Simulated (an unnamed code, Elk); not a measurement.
## Core-level binding energy of Cd in CdPt

```
Cd Pt
1.0
     0.00000    2.98546    3.84605
     2.98546    0.00000    3.84605
     2.98546    2.98546    0.00000
Cd Pt
2 2
Direct
  0.00000 0.00000 0.00000
  0.50000 0.50000 0.50000
  0.25000 0.25000 0.25000
  0.75000 0.75000 0.75000
```

The cell is Materials Project entry mp-1194, used as a structure alone.

All numbers are LDA results (scalar-relativistic) from Elk 11.2.3 (with local patches), with a Γ-centred 7×7×7 k mesh, Fermi–Dirac smearing of 0.082 eV, R·Kmax = 7, lmax = 8, sphere radii Cd 2.46, Pt 2.65 bohr, no spin polarisation. Methods: all-electron APW+lo with Dirac cores.

Spin–orbit coupling is left out of the bands (the Dirac cores keep it), which matters for the heavy atoms. Elk's basis wasn't converged run by run.

Part or all of an electron is taken from a core state of atom 1 (Cd) and put into the lowest empty bands, so the cell stays neutral. The hole repeats at 4.2 Å and is shared by both spins, which makes its energy higher than that of a spin-polarised hole, most of all for deep s shells.

PAW puts the pressure of this cell at -9.22 GPa.

| hole | ground-state level below the Fermi level (eV) | ΔE per electron (eV) | level below the new Fermi level (eV) | valence charge drawn into the sphere (e) |
| --- | --- | --- | --- | --- |
| 0.50 in 3d5/2 | 387.17 | 394.48 | 402.08 | ? |
| 1.00 in 3d5/2 | 387.17 | 402.08 | 417.48 | 0.641 |

Task: What belongs in the row "0.50 in 3d5/2", column "valence charge drawn into the sphere (e)"?

Result: 0.326.

Task: Which two entries should agree by Slater's transition-state argument, and do they?

Result: The level at half a hole and the energy of the whole hole: 402.08 against 402.08 eV, a difference of 0.00 eV. The whole hole costs 14.9 eV more than the depth of the ground-state level.

Task: What does the unnamed code give on PAW files with a hole dataset, in the same cell and mesh (cutoff 420 eV, files made under PBE, valence without spin)?

Result: 3p 610.43 eV, 2p 3587.34 eV, 3d 404.24 eV. For p, d and f shells these are weighted means of the spin–orbit lines, which lie above the line of higher j. The two programs treat the hole's spin and the core's relativity in different ways, so their absolute values needn't agree.

Wall-clock times with 4 atoms in the input: unnamed code (2 runs), 12 to 18 s each. They ran on one thread of Intel Xeon Platinum 8488C (Sapphire Rapids). Each time covers all that its run computed. The hosts were shared with other jobs. The unnamed code was a development build.
